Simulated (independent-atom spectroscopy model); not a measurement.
## X-ray reflectivity of Nb / HfN / CdTe / Si

Calculated: specular X-ray reflectivity by Parratt recursion with Névot-Croce roughness and Henke factors; no beam divergence or background; θ is the grazing angle of incidence, not 2θ. Photon energy 8047.8 eV; layers from the top.

```tsv
layer	density (g/cm³)	thickness (nm)	roughness of its top (nm)
Nb	8.02	2.79	0.7
HfN	12.12	12.8	0.56
CdTe	5.36	13.7	0.73
Si	2.33	substrate	0.2
```

(θ (°), log₁₀ R): (0.080, -0.01), (0.110, -0.02), (0.140, -0.02), (0.170, -0.03), (0.200, -0.03), (0.230, -0.04), (0.260, -0.05), (0.290, -0.06), (0.320, -0.07), (0.350, -0.09), (0.380, -0.12), (0.410, -0.18), (0.440, -0.29), (0.470, -0.57), (0.500, -1.24), (0.530, -1.80), (0.560, -1.59), (0.590, -1.58), (0.620, -1.61), (0.650, -1.72), (0.680, -2.08), (0.710, -3.06), (0.740, -3.11), (0.770, -2.46), (0.800, -2.41), (0.830, -2.62), (0.860, -2.92), (0.890, -3.07), (0.920, -3.30), (0.950, -4.22), (0.980, -3.71), (1.010, -3.05), (1.040, -2.87), (1.070, -2.97), (1.100, -3.35), (1.130, -3.97), (1.160, -3.96), (1.190, -3.87), (1.220, -4.25), (1.250, -4.24), (1.280, -3.60), (1.310, -3.33), (1.340, -3.34), (1.370, -3.60), (1.400, -4.22), (1.430, -4.65), (1.460, -4.15), (1.490, -4.10), (1.520, -4.44), (1.550, -4.64)

The reflectivity stays below one half from 0.47° on. Away from its ends the grid shows 6 minima deeper than 0.02 in log₁₀ R, and log₁₀ R is -4.6 at 1.55°.
